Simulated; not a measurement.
Ni3N in space group P6_322 (No. 182; Ni on 6g, N on 2c), the unnamed program at the PBEsol level (PAW), all energies at zero smearing, with the estimated change up to a 700 eV cutoff added, with one set of potentials and settings (totals compare only within such a set). Cell of 8 atoms (6 Ni, 2 N): -35587.200 eV.

```json
[
 {"element": "Ni", "reference phase": "Fm-3m, 1 atoms in the cell, spin-polarised", "E (eV/atom)": "-5804.9762"},
 {"element": "N", "reference phase": "P2_13, 8 atoms in the cell", "E (eV/atom)": "-378.4882"}
]
```

Formation energy per atom, worked out: (-35587.200 − 6×(-5804.9762) − 2×(-378.4882))/8 = -0.046 eV/atom (-4 kJ per mol of atoms), at 0 K, without zero-point energy or fitted corrections.

The workflow started from a Materials Project entry (that database holds measured and hypothetical structures alike); the Crystallography Open Database copy checked does not list it. Whether it is the stable phase at ambient conditions was not checked. The cell was relaxed with PBEsol under the symmetry of its start; its stability against distortions is not shown here. The run is not spin-polarised. The references are the lowest solids computed at this level, not always the standard phases (solids in place of the gases).

Potentials: the later of the program's two PAW sets.
